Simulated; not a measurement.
## AcP: competing structure types

Method: PBE, scalar-relativistic; spin polarisation where moments were expected; PAW, 600 eV, Gaussian smearing of 0.05 eV.

5 relaxed cells of AcP are compared, each from another structure type and at zero pressure. Energies are at 0 K and, with meshes that differ between cells, good to about 5 meV/atom.

Which of these relaxed cells lies lowest?
A. Space group P-6m2. The conventional cell has a = 4.279 Å, b = 4.279 Å, c = 3.912 Å, α = 90.00°, β = 90.00°, γ = 120.00°. Ac (atom 1) is surrounded by 6 P at 3.15 Å. P (atom 2) is surrounded by 6 Ac at 3.15 Å.
B. Space group F-43m. The conventional cell has a = 6.866 Å, b = 6.866 Å, c = 6.866 Å, α = 90.00°, β = 90.00°, γ = 90.00°. Ac (atom 1) is surrounded by 4 P at 2.97 Å. P (atom 2) has 4 Ac at 2.97 Å as nearest neighbours.
C. Space group Fm-3m. Conventional cell: a = 6.295 Å, b = 6.295 Å, c = 6.295 Å, α = 90.00°, β = 90.00°, γ = 90.00°. Ac (atom 1) has 6 P at 3.15 Å as nearest neighbours. Around P (atom 2) lie 6 Ac at 3.15 Å.
D. Space group Pm-3m. Conventional cell: a = 3.769 Å, b = 3.769 Å, c = 3.769 Å, α = 90.00°, β = 90.00°, γ = 90.00°. Ac (atom 1) is surrounded by 8 P at 3.26 Å. P (atom 2) is surrounded by 8 Ac at 3.26 Å.
E. Space group P6_3/mmc. The conventional cell has a = 4.327 Å, b = 4.327 Å, c = 7.555 Å, α = 90.00°, β = 90.00°, γ = 120.00°. Ac (atom 1) is surrounded by 6 P at 3.13 Å. P (atom 3) has 6 Ac at 3.13 Å as nearest neighbours.

C. It is the rocksalt start (final group Fm-3m); the next lies 88 meV/atom higher.

```
     start  final group  ΔE (meV/atom)  V (Å³/atom)                 gap (eV)  B0 (GPa)  unlike neighbours of Ac  their mean distance (Å)
  rocksalt        Fm-3m              0        31.19                under 0.1        66                        6                     3.15
  antiNiAs     P6_3/mmc             88        30.62  semimetal (overlap 0.3)        64                        6                     3.13
   WC-type        P-6m2            253        31.02           ≈0 (semimetal)        59                        6                     3.15
CsCl-type‡        Pm-3m            368        26.77  semimetal (overlap 0.4)        66                        8                     3.26
zincblende        F-43m            420        40.45                     1.31        42                        4                     2.97
```

Unlike neighbours are counted within 20 % of the shortest unlike distance from the first Ac site.

The lowest is the rocksalt start (final group Fm-3m), 88 meV/atom under the antiNiAs start (final group P6_3/mmc); for scale, kT at 300 K is 26 meV. The bonds lengthen as the coordination of Ac rises (2.97 Å with 4 neighbours, 3.14 Å with 6 neighbours, a mean of 3 cells, 3.26 Å with 8 neighbours), since the same electrons are shared among more bonds, and yet the volume falls (40.5, 30.9, 26.8 Å³/atom), because higher coordination packs the atoms more densely.

Most of these cells are trial structures from prototypes, so the list needn't hold the true ground state. ‡ The elastic check found it unstable, so the cell may be held only by its symmetry; for metals the mesh of that check is too coarse to be sure. No mark: no distortion tried lowers the energy by 0.5 meV/atom or more (2 in metals), or none was tried. The heavy elements are treated without spin–orbit coupling. Semimetal marks a closed-shell electron count whose filled and empty bands touch or overlap (in eV, over the k-mesh); semilocal functionals overstate such overlaps, so the smaller ones may in fact be gaps. Gaps are (generalised) Kohn–Sham gaps.

All runs used the PAW datasets of the set soft_2.

Wall time of the runs with 2 to 4 atoms in the input, where recorded: PBE single point (26 runs), 2.5 s to 1.7 min each; PBE fixed-volume relaxation (14 runs), 24 s to 1.7 min each. They ran on 2 threads of Arm Neoverse V1 (where recorded). This isn't a like-for-like benchmark. Some hosts were shared with other jobs. The program was a development build.
